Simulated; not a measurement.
Values for one crystal, relaxed and computed with PBEsol in a plane-wave PAW code; other levels are named.

```yaml
volume_per_atom: 12.29 Å³
electronic_character: metallic (no gap)
zone_centre_stability: no imaginary mode at Γ
Density of states at the Fermi level: 0.25 states/eV per atom (mean over ±0.08 eV)
highest_zone_centre_frequency: 211 cm⁻¹
Formation energy from the elements (no fitted shifts): -104 meV/atom
Pressure derivative B′: 5.0
```

Task: Which compound is it?
A) ZrTa, CsCl type
B) ZnCu, CsCl type
C) InPd, CsCl type
D) AgW, CsCl type

Result: B, ZnCu, CsCl type

Space group Pm-3m (CsCl type). The cell was relaxed with PBEsol under the symmetry of its start. The run is not spin-polarised. As this level gives no gap, phonon frequencies hold no LO–TO term and depend on the k-mesh and smearing (Fermi–Dirac, 0.1 eV here). The references are the lowest solids computed at this level, not always the standard phases.

Potentials: the earlier of the program's two PAW sets. The files were generated under PBE; for other functionals the program regenerates the frozen cores, and for LDA and PBEsol the local potential too.
